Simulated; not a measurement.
NaB: distorted cells

Theory: DFT PBEsol, scalar-relativistic, plane waves, PAW.

Cutoff 420 eV; k points 14×14×14 on the computed 2-atom cell (Γ-centred); Gaussian smearing, width 0.10 eV; no spin polarisation.

Reference cell:

```
CELL_PARAMETERS angstrom
0.00000 2.68387 2.68387
2.68387 0.00000 2.68387
2.68387 2.68387 0.00000
ATOMIC_POSITIONS crystal
Na 0.00000 0.00000 0.00000
B 0.50000 0.50000 0.50000
```

Each variant moves atoms of this cell by the vectors given, if any (Å), and then applies a symmetric strain (tensor components, Cartesian axes). The reference cell isn't relaxed at this level. Energies are per atom at zero smearing, counted from the lowest variant. Pressure is positive in compression.

1. strain (xx yy zz yz xz xy, %) 3.72 3.72 3.72 0.00 0.00 0.00
2. strain (xx yy zz yz xz xy, %) -0.60 -0.60 -0.60 0.00 0.00 0.00
3. strain (xx yy zz yz xz xy, %) 0.07 0.07 0.07 0.00 0.00 0.00
4. strain (xx yy zz yz xz xy, %) 0.35 0.35 0.35 0.00 0.00 0.00
5. strain (xx yy zz yz xz xy, %) 4.50 4.50 4.50 0.00 0.00 0.00

| result | ΔE (meV/atom) | P (GPa) |
| --- | --- | --- |
| A | 41.8 | -3.38 |
| B | 2.0 | -1.05 |
| C | 0.0 | -0.54 |
| D | 3.2 | -1.24 |
| E | 31.9 | -3.07 |

Task: Which variant gave which result?

Result: A is 5, B is 3, C is 2, D is 4, E is 1. The pressure falls as the cell grows: from the smallest volume to the largest the variants are 2, 3, 4, 1, 5.

Timing: 5 timed runs behind this (PBEsol single point; inputs of 2 atoms) took 3.1 to 4.3 s of wall time each (median 3.8 s), on one thread (processor not recorded). Launch command: `dft run input.yaml --threads 1 --pin off --max-ram 1331MiB --backend cpu --events-out ev --progress --plain --runs-dir out`. The program was a development build.
